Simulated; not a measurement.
**Phonon dispersion of Sn4Se3S**

Computed with an electronic-structure code, DFT PBE, scalar-relativistic, plane waves, PAW. Cutoff 420 eV, 6×6×4 k-points (Γ-centred), fixed occupations. No spin polarisation. Phonons by linear response, acoustic sum rule imposed.

The cell, relaxed at this level:
```
CELL_PARAMETERS angstrom
4.44593 -0.01288 0.00151
0.02510 6.30380 -0.11319
0.00560 2.93877 7.87369
ATOMIC_POSITIONS crystal
Sn 0.02750 0.99422 0.93870
Sn 0.55107 0.49883 0.82029
Sn 0.03465 0.99636 0.43888
Sn 0.55229 0.49872 0.30506
Se 0.45960 0.95878 0.69885
Se 0.96473 0.53724 0.55312
Se 0.45870 0.95864 0.19701
S 0.95146 0.55722 0.04810
```

The structure comes from a generated guess, relaxed at this level; another structure or a mixture of phases may lie lower. Spin–orbit coupling is left out, which matters for heavy elements. The q mesh is coarse, so values between its points are rough. No dispersion correction is applied, so modes and constants that involve weak contacts between layers, chains or molecules come out too soft.

Force constants from linear response on a 2×1×1 q mesh.

Problem. Is the structure dynamically stable on this mesh?

Solution. Yes, on this mesh: no mode is imaginary. Between the mesh points the interpolation dips to 27i cm⁻¹.

Problem. Give the frequencies (cm⁻¹; i marks imaginary ones) at the irreducible q points, in fractions of the reciprocal vectors, the Γ row without the LO field.

Solution.
| q | star | frequencies |
| --- | --- | --- |
| 0.000 0.000 0.000 | 1 | 0 0 0 46 48 49 58 64 64 67 89 91 94 114 125 136 141 143 146 152 158 187 197 225 |
| -0.500 0.000 0.000 | 1 | 44 46 46 48 50 54 55 57 75 76 83 84 97 104 127 130 133 145 151 154 164 182 198 230 |

Timing: the PBE phonon run behind this needed 32 min of wall time on 4 threads of Arm Neoverse V2, with a peak memory of 5.2 GiB. Command: `dft run input.yaml --threads 4 --pin off --max-ram 8192MiB --backend cpu --events-out ev --progress --plain --runs-dir out`. The host was shared, and the program was a development build.
